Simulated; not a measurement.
## Is this GeAs4 stable against decomposition?

These are results of DFT PBE, scalar-relativistic, plane waves, PAW, not measurements. All cells share a 420 eV cutoff and Γ-centred k meshes spaced about 0.3 Å⁻¹ or finer (0.25 for metals, 2π included). No spin polarisation.

The zero of energy is the elements' standard structures at the same level; no fitted shifts are applied.

All energies are static (0 K, no zero-point motion). Weakly bound directions are ill-defined at this level, which has no dispersion term (GeAs4 P-3m1, GeAs2 Pbam). The reference form of As is held partly by dispersion forces, which this level lacks.

The competitors are the elements and 4 reference phases of this chemical system (from databases or known types: Ge3As4, GeAs, GeAs2, GeAs3), relaxed at the same level; other known phases may be missing.

The candidate was reached from: a cell proposed by chemical analogy.

```cif
data_structure
_symmetry_space_group_name_H-M 'P-3m1'
_symmetry_Int_Tables_number 164
_cell_length_a 3.8323
_cell_length_b 3.8323
_cell_length_c 18.3156
_cell_angle_alpha 90.000
_cell_angle_beta 90.000
_cell_angle_gamma 120.000
_cell_volume 232.95
loop_
_atom_site_label
_atom_site_type_symbol
_atom_site_symmetry_multiplicity
_atom_site_Wyckoff_symbol
_atom_site_fract_x
_atom_site_fract_y
_atom_site_fract_z
_atom_site_occupancy
Ge1 Ge 2 c 0.00000 0.00000 0.06807 1
As1 As 2 d 0.66667 0.33333 0.87037 1
As2 As 2 d 0.66667 0.33333 0.27021 1
As3 As 2 c 0.00000 0.00000 0.34052 1
As4 As 2 d 0.33333 0.66667 0.46505 1
```

Q: Where does it stand against these competitors?

A: Not stable. Its formation energy is 0.000 eV/atom. The lowest competing mixture at this composition is this:

| phase | space group | source | share of atoms | ΔE_f (eV/atom) |
| --- | --- | --- | --- | --- |
| As | - | element | 0.4000 | -0.0010 |
| GeAs2 | Pbam (No. 55) | Materials Project | 0.6000 | -0.053 |

The lowest database cell of As (-0.0010) lies slightly below the reference, hence the non-zero entry.

The mixture lies at -0.032 eV/atom, and the candidate lies 32 meV/atom above it (33 meV/atom from unrounded values). The candidate matches no cell in the subsets of the Crystallography Open Database and the Materials Project at hand. That margin is within the range where metastable phases are often made. Phonons aren't part of this comparison. It holds Ge–Ge pairs (shortest 2.49 Å) and As–As nets (shortest 2.56 Å).
